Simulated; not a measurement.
### Question
Monolayer Ti3N2S2 (M3X2T2 MXene-type, P-3m1 in the vacuum cell, 7 atoms) is relaxed with PBE in a plane-wave PAW code. What in-plane lattice and thickness result?

### Answer
a = 3.132 Å; 7.83 Å between the outermost nuclei.

Electronic character: metallic. Work function: 5.66 eV. Highest zone-centre frequency: 533 cm⁻¹. Dynamical stability at Γ: no clearly imaginary mode.

The layer was typed in or built on a layer type; whether it exists free-standing was not checked. The PBE relaxation kept the symmetry of its start. The run is not spin-polarised. As this level gives no gap, phonon frequencies hold no LO–TO term and depend on the k-mesh and smearing (Fermi–Dirac, 0.1 eV here).

Potentials: the later of the program's two PAW sets.
